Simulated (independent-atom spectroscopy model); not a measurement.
## X-ray reflectivity of SiO₂ / Hf / Fe / GaAs

Model calculation of the specular X-ray reflectivity by Parratt recursion with Névot-Croce roughness and Henke factors; no beam divergence or background; θ is the grazing angle of incidence, not 2θ. Photon energy 8047.8 eV; layers from the top.

```csv
layer,density (g/cm³),thickness (nm),roughness of its top (nm)
SiO₂,1.94,23.9,0.71
Hf,11.6,45.2,0.92
Fe,7.73,46.3,0.79
GaAs,5.32,substrate,0.8
```

(θ (°), log₁₀ R): (0.060, 0.00), (0.070, 0.00), (0.080, 0.00), (0.090, -0.01), (0.100, -0.01), (0.110, -0.01), (0.120, -0.01), (0.130, -0.01), (0.140, -0.01), (0.150, -0.01), (0.160, -0.01), (0.170, -0.02), (0.180, -0.02), (0.190, -0.02), (0.200, -0.03), (0.210, -0.04), (0.220, -0.05), (0.230, -0.08), (0.240, -0.12), (0.250, -0.16), (0.260, -0.16), (0.270, -0.13), (0.280, -0.10), (0.290, -0.09), (0.300, -0.08), (0.310, -0.09), (0.320, -0.10), (0.330, -0.11), (0.340, -0.13), (0.350, -0.15), (0.360, -0.18), (0.370, -0.20), (0.380, -0.21), (0.390, -0.22), (0.400, -0.24), (0.410, -0.27), (0.420, -0.34), (0.430, -0.45), (0.440, -0.57), (0.450, -0.70), (0.460, -0.87), (0.470, -1.02), (0.480, -1.10), (0.490, -1.22), (0.500, -1.40), (0.510, -1.55), (0.520, -1.62), (0.530, -1.59), (0.540, -1.51), (0.550, -1.52), (0.560, -1.60), (0.570, -1.66), (0.580, -1.68), (0.590, -1.69), (0.600, -1.66), (0.610, -1.68), (0.620, -1.83), (0.630, -2.05), (0.640, -2.18), (0.650, -2.26)

The reflectivity stays below one half from 0.42° on. Away from its ends the grid shows 3 minima deeper than 0.02 in log₁₀ R, and log₁₀ R is -2.3 at 0.65°. Above the critical angle this step would barely resolve the fastest fringes.
